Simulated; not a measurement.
Mn:
```yaml
crystal:
  lattice:
    - [-1.36211, 1.36211, 1.36211]
    - [1.36211, -1.36211, 1.36211]
    - [1.36211, 1.36211, -1.36211]
  atoms:
    - { symbol: Mn, position: [0.00000, 0.00000, 0.00000] }
```

Relaxed with LDA. Special points in fractions of this cell's reciprocal vectors: Γ (0.000, 0.000, 0.000); H (0.500, -0.500, 0.500); N (0.000, 0.000, 0.500); P (0.250, 0.250, 0.250).

Problem. List the band energies nearest the Fermi level at these points for plane-wave PAW LDA.

Solution. In eV from the Fermi level; about four levels below and three above (degenerate sets whole), none deeper than 8.9 eV; … stands for higher levels left out; points with the same levels are listed once.

| k | below | above |
|---|---|---|
| Γ | -1.75 -1.75 -1.75 | … |
| H | -5.31 -5.31 | 1.75 1.75 1.75 |
| N | -5.39 -3.35 | 0.34 0.65 0.77 |
| P | -3.17 -3.17 -3.17 | 0.71 0.71 … |

Space group Im-3m (bcc (W type)). This is a known high-temperature phase of the composition, computed here at zero pressure and temperature. The LDA relaxation kept the symmetry of its start; whether a distortion lowers the energy is not shown. The workflow began spin-polarised and lost its moments. The cell computed holds one magnetic atom, so no antiferromagnetic order was within reach. The volume moved by -31 % from the start of the relaxation. The volume fell by over 15 % from the filed cell, which may lack light atoms or belong to other conditions.

Potentials: the later of the program's two PAW sets.
